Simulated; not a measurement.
# Two states of SrMnO$_{3}$

```
Mn O Sr
1.0
     0.00000    3.76341    3.76341
     3.76341    0.00000    3.76341
     3.76341    3.76341    0.00000
Mn O Sr
2 6 2
Direct
  0.00000 0.00000 0.00000
  0.50000 0.50000 0.50000
  0.75000 0.25000 0.25000
  0.25000 0.75000 0.75000
  0.25000 0.75000 0.25000
  0.75000 0.25000 0.75000
  0.25000 0.25000 0.75000
  0.75000 0.75000 0.25000
  0.25000 0.25000 0.25000
  0.75000 0.75000 0.75000
```

Level: r2SCAN; 500 eV; 6×6×6 Γ-centred mesh; fermi-dirac occupations (width 0.1 eV); the program, fixed geometry.

State A: Mn1 up, Mn2 down (collinear spin). State B: Mn1 up, Mn2 up (collinear spin).

Problem. Compare the two self-consistent states.

Solution. State A is lower by 24.1 meV an atom at zero smearing; in free energy at this smearing B lies +22.9 meV an atom from A.

```csv
state,free energy (meV/atom),largest moment in a small sphere (μB),net moment (μB/cell),gap on mesh (eV),pressure (GPa),largest force (eV/Å)
A,0.0,2.36,0.00,1.07,4.5,0.00
B,22.9,2.42,6.07,0.06 (under the smearing),6.3,0.00
```

Origin: a known structure type with other elements, at an estimated volume, so it need not be a known compound. Caveats: semilocal functionals often miss the gap of such magnets.

Of two timed runs behind this (inputs of 10 atoms), the shorter took 53 s of wall time and the longer 65 s, on 2 threads (processor not recorded). The program was a development build.
